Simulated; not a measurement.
LaAlO3:
Space group R-3c, hexagonal axes (No. 167); a = b = 5.302 Å, c = 12.934 Å, α = β = 90.00°, γ = 120.00°

```tsv
atom	site	symmetry	x	y	z
La	6a	32	0.0000	0.0000	0.2500
Al	6b	-3.	0.0000	0.0000	0.0000
O	18e	.2	0.4690	0.4690	0.2500
```
(The calculation used a cell of 10 atoms; values per cell refer to that cell.)

Relaxed at zero pressure with LDA (plane waves, PAW).

### Question
The volume is lowered by 3 % and shape and atoms relax at that volume. What pressure results, and how do the axes share the change?

### Answer
6.8 GPa; a -1.0 %, b -1.0 %, c -0.9 %; the energy rises by 7 meV/atom.

### Question
The gap sampled on the k-mesh is 3.90 eV before. And after?

### Answer
3.82 eV.

### Question
Give the new structure.

### Answer

Space group R-3c, hexagonal axes (No. 167); a = 5.2464 Å, b = 5.2464 Å, c = 12.8125 Å, α = 90.00°, β = 90.00°, γ = 120.00°

| atom | site | symmetry | x | y | z |
|---|---|---|---|---|---|
| La | 6a | 32 | 0.0000 | 0.0000 | 0.2500 |
| Al | 6b | -3. | 0.0000 | 0.0000 | 0.0000 |
| O | 18e | .2 | 0.4748 | 0.4748 | 0.2500 |

The phase is kept; no other phase was compared at this pressure.

The LDA relaxation kept the symmetry of its start; phonons at Γ, computed for the zero-pressure structure only, show no imaginary modes, and the lowest optical mode is soft, at 26 cm⁻¹. Scalar-relativistic: spin–orbit coupling is off unless named, which matters more the heavier the elements.

Potentials: the later of the program's two PAW sets.
